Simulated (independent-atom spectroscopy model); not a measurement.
## X-ray reflectivity of Ni / GaAs

Calculated: specular X-ray reflectivity by Parratt recursion with Névot-Croce roughness and Henke factors; no beam divergence or background; θ is the grazing angle of incidence, not 2θ. Photon energy 8047.8 eV; layers from the top.

| layer | density (g/cm³) | thickness (nm) | roughness of its top (nm) |
| --- | --- | --- | --- |
| Ni | 8.67 | 8.01 | 0.89 |
| GaAs | 5.32 | substrate | 0.78 |

(θ (°), log₁₀ R): (0.100, -0.01), (0.150, -0.01), (0.200, -0.01), (0.250, -0.02), (0.300, -0.03), (0.350, -0.20), (0.400, -0.41), (0.450, -0.68), (0.500, -1.03), (0.550, -1.46), (0.600, -1.98), (0.650, -2.57), (0.700, -2.80), (0.750, -2.66), (0.800, -2.59), (0.850, -2.61), (0.900, -2.72), (0.950, -2.90), (1.000, -3.16), (1.050, -3.50), (1.100, -3.95), (1.150, -4.45), (1.200, -4.56), (1.250, -4.36), (1.300, -4.25), (1.350, -4.23), (1.400, -4.30), (1.450, -4.45), (1.500, -4.67), (1.550, -4.97), (1.600, -5.39), (1.650, -5.99), (1.700, -6.65), (1.750, -6.32), (1.800, -6.03), (1.850, -5.93), (1.900, -5.95), (1.950, -6.05), (2.000, -6.23), (2.050, -6.49), (2.100, -6.85), (2.150, -7.35), (2.200, -8.22)

The reflectivity stays below one half from 0.4° on. Away from its ends the grid shows 3 minima deeper than 0.02 in log₁₀ R, and log₁₀ R is -8.2 at 2.2°.
